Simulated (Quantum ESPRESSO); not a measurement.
Quadrupole interaction in K2MgH4

```yaml
crystal:
  lattice:
    - [-2.01805, 2.01805, 6.79605]
    - [2.01805, -2.01805, 6.79605]
    - [2.01805, 2.01805, -6.79605]
  atoms:
    - { symbol: Mg, position: [0.00000, 0.00000, 0.00000] }
    - { symbol: K, position: [0.35580, 0.35580, 0.00000] }
    - { symbol: K, position: [0.64420, 0.64420, 0.00000] }
    - { symbol: H, position: [0.14820, 0.14820, 0.00000] }
    - { symbol: H, position: [0.85180, 0.85180, 0.00000] }
    - { symbol: H, position: [0.50000, 0.00000, 0.50000] }
    - { symbol: H, position: [0.00000, 0.50000, 0.50000] }
```
The cell was made here from an entry of the Crystallography Open Database (unchecked): atoms relaxed with PBE in the measured cell (PBE without dispersion, pw.x of a modified build of Quantum ESPRESSO, symmetry kept).  Stability against distortions was not tested.

Convention: |Vzz| is the largest principal value, η_Q = (Vxx − Vyy)/Vzz, |C_Q| = |eQVzz/h|. Cores are frozen. Against all-electron runs on small test molecules, this scheme's |Vzz| missed by −3 to +1 % on H. Mg had no test against all-electron runs. The structure is static (0 K, no zero-point motion).

Quadrupole moments taken as inputs (sizes, barn, from the tables of PySCF and pymatgen): ²⁵Mg 0.199, ³⁹K 0.0585, ²H 0.00286.

What do the calculations give at each independent site (field gradients by the PAW reconstruction of the field gradient on a scalar-relativistic PBE ground state (Quantum ESPRESSO, JTH datasets), 30 Ha, k-mesh 8×8×8 through Γ)?


```json
[
 {"site": "Mg (atom 1)", "site symmetry": "4/mmm", "Vzz (a.u.)": "-0.062", "η_Q": "0.00", "∣C_Q∣ (MHz)": "2.89 (²⁵Mg)"},
 {"site": "K (atoms 2, 3)", "site symmetry": "4mm", "Vzz (a.u.)": "under 0.02", "η_Q": "–", "∣C_Q∣ (MHz)": "under 0.27 (³⁹K)"},
 {"site": "H1 (atoms 4, 5)", "site symmetry": "4mm", "Vzz (a.u.)": "0.025", "η_Q": "0.00", "∣C_Q∣ (MHz)": "0.017 (²H)"},
 {"site": "H2 (atoms 6, 7)", "site symmetry": "mmm", "Vzz (a.u.)": "0.048", "η_Q": "0.03", "∣C_Q∣ (MHz)": "0.033 (²H)"}
]
```
